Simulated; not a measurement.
Ti$_{2}$CFH:
```
CELL_PARAMETERS angstrom
      3.04023     0.00000     0.00000
     -1.52011     2.63291     0.00000
      0.00000     0.00000    35.00000
ATOMIC_POSITIONS crystal
  H  0.00000 0.00000 0.43544
  Ti 0.33333 0.66667 0.46320
  C  0.66667 0.33333 0.49653
  Ti 0.00000 0.00000 0.52887
  F  0.33333 0.66667 0.56456
```
Free-standing layer in the xy plane with vacuum along z and no interaction between images.

Relaxed with PBE.

### Question
All from plane-wave PAW PBE, unless another level is named. Give the electronic character.

### Answer
metallic.

### Question
Give the work function.

### Answer
4.59 from the upper, 4.16 eV from the lower vacuum level.

Space group P3m1 (Janus MXene-type). The layer was typed in or built on a layer type; whether it exists free-standing was not checked. The cell was relaxed with PBE under the symmetry of its start; its stability against distortions is not shown here. The run is not spin-polarised. Without spin polarisation and U, an open-shell compound can come out a false metal.

Potentials: the later of the program's two PAW sets.
